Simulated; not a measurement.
Cu:
```yaml
crystal:
  lattice:
    - [2.45174, 0.00000, 0.00000]
    - [-1.22587, 2.12327, 0.00000]
    - [0.00000, 0.00000, 30.00000]
  atoms:
    - { symbol: Cu, position: [0.33333, 0.66667, 0.46531] }
    - { symbol: Cu, position: [0.66667, 0.33333, 0.53469] }
```
Free-standing layer in the xy plane with vacuum along z and no interaction between images.

In-plane strain on the r²SCAN+D4-relaxed layer, atoms relaxed; the unnamed program at the r²SCAN+D4 level (PAW). Each strained cell holds only two atoms, which are free to move apart along z, but rippling over larger cells under compression is excluded; words on stability below refer to the unstrained layer. The work functions come from a 30×30 k-mesh with 0.1 eV Gaussian smearing and aren't converged to the digits shown: for the unstrained layer, the Fermi level from a 42×42 mesh gives 4.85 eV instead of 4.91 eV, so the small changes at 1 % strain are not resolved.

```
strain x / y (%)  ΔE (meV/atom)  tension xx (N/m)  tension yy (N/m)  thickness (Å)  work function (eV)
----------------  -------------  ----------------  ----------------  -------------  ------------------
-4 / -4                    45.7             -8.10             -8.10           2.19                5.06
-2 / -2                    10.4             -3.39             -3.39           2.14                5.01
-1 / 0                      [?]               [?]               [?]            [?]                 [?]
0 / 0                       0.0             -0.01             -0.01           2.08                4.91
1 / 0                       0.8              0.98              0.42           2.07                4.88
2 / 2                       9.0              2.70              2.70           2.04                4.81
4 / 4                       [?]               [?]               [?]            [?]                 [?]
```

Question: Fill in the missing entries.

Answer: 
- -1 / 0, ΔE (meV/atom): 0.8
- -1 / 0, tension xx (N/m): -1.05
- -1 / 0, tension yy (N/m): -0.49
- -1 / 0, thickness (Å): 2.09
- -1 / 0, work function (eV): 4.93
- 4 / 4, ΔE (meV/atom): 35.3
- 4 / 4, tension xx (N/m): 5.07
- 4 / 4, tension yy (N/m): 5.07
- 4 / 4, thickness (Å): 2.00
- 4 / 4, work function (eV): 4.77

Space group P-3m1 (unstrained; two close-packed atomic layers, the atoms of one above hollows of the other). The layer was typed in or built on a layer type; whether it exists free-standing was not checked. The r²SCAN+D4 relaxation kept the symmetry of its start; its stability against distortions is not shown here. No spin polarisation was allowed. The pairwise dispersion correction was not fitted to metals.

Potentials: the later of the program's two PAW sets.
